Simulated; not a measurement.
Consider the following.

Relaxed TaC (rock salt):

```xyz
4
Lattice="0.0000 4.4623 4.4623 2.2312 2.2312 4.4623 2.2312 2.2312 0.0000" Properties=species:S:1:pos:R:3 pbc="T T T"
C      0.0000     0.0000     0.0000
C      2.2312     4.4623     6.6935
Ta     2.2312     6.6935     6.6935
Ta     2.2312     4.4623     4.4623
```

The atoms are displaced by Q × the pattern below (from a DFPT mode at X = (0.5, 0.5, 0.0), largest move 1; Q in Å), at fixed cell. (q is in reciprocal vectors of the primitive cell; the cell shown is doubled to hold the pattern.)

| atom | x | y | z |
|---|---|---|---|
| C1 | 0.000 | 0.000 | -0.247 |
| C2 | 0.000 | 0.000 | 0.247 |
| Ta3 | 0.000 | 0.000 | -1.000 |
| Ta4 | 0.000 | 0.000 | 1.000 |

These are r2SCAN (plane waves to 500 eV, PAW, scalar-relativistic) values and carry that method's errors. k mesh 18×18×18 (Γ-centred), Fermi-Dirac smearing 0.05 eV. Energies are smeared free energies. With partly filled bands, energies and forces of such displacements shift with the k mesh and the smearing. Spin-orbit coupling is left out, though Ta is heavy. TaC is run without spin polarisation. TaC was relaxed with its symmetry unable to fall. The zero of ΔE is the undisplaced structure.

The scan covers Q from -0.100 to 0.100 Å in 13 points.

Problem. Is this a single well or a double well?

Solution. A single well with its minimum at or next to zero displacement.

Problem. Which space group does the distorted structure have?

Solution. P4/nmm (No. 129), lowered from Fm-3m.

Problem. What is the energy change at Q = 0.100 Å?

Solution. 204 meV/cell.

Problem. What harmonic wavenumber does the curvature at Q = 0 give?

Solution. 172 cm⁻¹.

(A displaced cell: forces are minus the slopes of the energy, force constants its curvatures, and phonons follow from these.)
